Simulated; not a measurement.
TiAlB in space group Cmcm (No. 63; Al on 4c, B on 4c, Ti on 4c) at seven volumes, plane-wave PAW PBEsol, shape and atoms relaxed at each. One row is withheld.

```tsv
V (Å³/atom)	P (GPa)
10.906	17.43
11.266	10.65
11.625	4.90
11.985	0.01
12.344	?
12.704	-7.53
13.064	-10.34
```

Fit the shown pressures and predict the withheld one.

Third-order Birch–Murnaghan: P = (3/2)B₀(x^(7/2) − x^(5/2))[1 + (3/4)(B′ − 4)(x − 1)] with x = (V₀/V)^(2/3). Least squares on the six rows gives V₀ = 11.988 Å³/atom, B₀ = 147.7 GPa, B′ = 4.70. At V = 12.344, x = 0.9807 and P = -4.04 GPa. The run itself gave -4.10 GPa.

The start of the workflow was typed in or built on a structure type; neither database checked (COD, Materials Project) lists it. Its standing as an ambient phase is unchecked. Symmetry was held in the PBEsol relaxation; whether a distortion lowers the energy is not shown. The run is not spin-polarised.

Potentials: the earlier of the program's two PAW sets. The files were generated under PBE; for other functionals the program regenerates the frozen cores, and for LDA and PBEsol the local potential too.
